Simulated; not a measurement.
Sr2H3I in space group P-3m1 (No. 164; Sr on 2d, H on 1b, H on 2d, I on 1a) at seven volumes, r²SCAN in a plane-wave PAW code, shape and atoms relaxed at each. One row is withheld.

```json
[
 {"V (Å³/atom)": "18.090", "P (GPa)": "3.97", "gap on the k-mesh (eV)": "2.61"},
 {"V (Å³/atom)": "18.686", "P (GPa)": "2.43", "gap on the k-mesh (eV)": "2.64"},
 {"V (Å³/atom)": "19.283", "P (GPa)": "1.12", "gap on the k-mesh (eV)": "2.67"},
 {"V (Å³/atom)": "19.879", "P (GPa)": "-0.01", "gap on the k-mesh (eV)": "2.66"},
 {"V (Å³/atom)": "20.476", "P (GPa)": "-0.97", "gap on the k-mesh (eV)": "2.65"},
 {"V (Å³/atom)": "21.072", "P (GPa)": "-1.78", "gap on the k-mesh (eV)": "2.64"},
 {"V (Å³/atom)": "21.668", "P (GPa)": "?", "gap on the k-mesh (eV)": "?"}
]
```

Fit the shown pressures and predict the withheld one.

P = (3/2)B₀(x^(7/2) − x^(5/2))[1 + (3/4)(B′ − 4)(x − 1)] with x = (V₀/V)^(2/3). Least squares on the six rows gives V₀ = 19.875 Å³/atom, B₀ = 34.5 GPa, B′ = 4.25. At V = 21.668, x = 0.9440 and P = -2.48 GPa. The run itself gave -2.47 GPa.

Do the same for the gap.

A parabola in y = ln(V/V₀) gives E_g = 2.66 + (-0.1)y + (-7)y² eV; at y = 0.0864 that is 2.61 eV. The run gave 2.61 eV.

The first step of the workflow began from a Materials Project structure, measured or hypothetical; the Crystallography Open Database copy checked does not list it. Whether it is the stable phase at ambient conditions was not checked. Symmetry was held in the r²SCAN relaxation; its stability against distortions is not shown here. Scalar-relativistic: spin–orbit coupling is off unless named, which matters more the heavier the elements.

Potentials: the later of the program's two PAW sets.
